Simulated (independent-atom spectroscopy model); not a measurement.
**Al₂CdS₄: electron backscattering and penetration**

Material: Al₂CdS₄, density 3.063 g/cm³ (from a cell in the Crystallography Open Database). Monte Carlo simulation with 6000 electron tracks, free-atom Dirac elastic cross sections and the Joy-Luo stopping power; no straggling, secondaries or channelling.

Beam tilt 70° from the normal.

| beam (keV) | backscatter coefficient | mean exit energy / beam energy | depth holding 99 % of tracks (nm) | median deposition depth (nm) | radius holding 90 % of exits (nm) |
| --- | --- | --- | --- | --- | --- |
| 2 | 0.53 | 0.75 | 62 | 13 | 43 |
| 3 | 0.54 | 0.76 | 110 | 26 | 79 |
| 20 | 0.56 | 0.80 | 2500 | 630 | 1700 |

Run: 0.58 s of CPU time on 1 thread of Intel(R) Xeon(R) Processor @ 2.60GHz (shared host), peak memory 0.87 GiB.
